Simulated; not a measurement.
Mg$_{3}$SnO:
```
Mg3SnO
1.0
    4.34816     0.00000     0.00000
    0.00000     4.34816     0.00000
    0.00000     0.00000     4.34816
Sn O Mg
1 1 3
Direct
  0.00000   0.00000   0.00000
  0.50000   0.50000   0.50000
  0.50000   0.50000   0.00000
  0.50000   0.00000   0.50000
  0.00000   0.50000   0.50000
```

Relaxed with PBEsol.

**Question.** Decompose the optical modes at the zone centre into irreducible representations, and say which are infrared and Raman allowed.

**Answer.** Point group m-3m: Γ_opt = 3T1u + T2u. Infrared: T1u. Raman: none.

**Question.** Assign frequencies (DFPT, plane-wave PAW PBEsol).

**Answer.** T1u 156, T2u 186, T1u 266, T1u 318 cm⁻¹.

Space group Pm-3m (anti-perovskite). The start of the workflow was typed in or built on a structure type; neither database checked (COD, Materials Project) lists it. Whether it is the stable phase at ambient conditions was not checked. The cell was relaxed with PBEsol under the symmetry of its start; of distortions, only those at the zone centre were tested. As this level gives no gap, phonon frequencies hold no LO–TO term and depend on the k-mesh and smearing (Fermi–Dirac, 0.1 eV here). Scalar-relativistic: spin–orbit coupling is off unless named, which matters more the heavier the elements.

Potentials: the earlier of the program's two PAW sets. The files were generated under PBE; for other functionals the program regenerates the frozen cores, and for LDA and PBEsol the local potential too.
